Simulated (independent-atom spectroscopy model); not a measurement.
**DyAgGe: ion backscattering**

Material: DyAgGe, density 9.313 g/cm³ (from a cell in the Crystallography Open Database). Simulated ion backscattering from a thin film (Rutherford cross sections with L'Ecuyer screening, mean atomic weights, no energy loss or resonances); ideal resolution, and atoms about as light as the ion give no peak.

Conditions: 1 MeV ⁴He ions, scattering angle 160°.

```tsv
energy (keV)	assignment	relative intensity	kinematic factor	cross section (b/sr)
807	Ge	23.8	0.8073	5.55
866	Ag	51.1	0.8659	11.9
909	Dy	100.0	0.9089	23.3
```

Problem. How do the shares of the listed intensity compare with the atomic fractions?

Solution. Dy: 57.2 % of the intensity, 33.3 % of the atoms; Ag: 29.2 % of the intensity, 33.3 % of the atoms; Ge: 13.6 % of the intensity, 33.3 % of the atoms. The Rutherford cross section grows roughly as Z².
